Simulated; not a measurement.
Input:

SiS2:
```cif
data_S8Si4
_chemical_formula_sum 'S8 Si4'
_space_group_name_H-M_alt 'Ibam'
_space_group_IT_number 72
_space_group_name_Hall '-I 2 2c'
_cell_length_a 5.54188
_cell_length_b 9.64775
_cell_length_c 5.52290
_cell_angle_alpha 90.000
_cell_angle_beta 90.000
_cell_angle_gamma 90.000
loop_
_atom_site_label
_atom_site_type_symbol
_atom_site_symmetry_multiplicity
_atom_site_Wyckoff_symbol
_atom_site_fract_x
_atom_site_fract_y
_atom_site_fract_z
_atom_site_occupancy
S1 S 8 j 0.20985 0.11743 0.00000 1
Si1 Si 4 a 0.00000 0.00000 0.25000 1
```
(The calculation used a cell of 6 atoms; values per cell refer to that cell.)

This is the r²SCAN+D4-relaxed structure.

Question: All from r²SCAN+D4 in a plane-wave PAW code, unless another level is named. Estimate the Bader charges.

Answer: S -1.36, Si +2.72 e.

The cell was relaxed with r²SCAN+D4 under the symmetry of its start.

Potentials: the later of the program's two PAW sets.
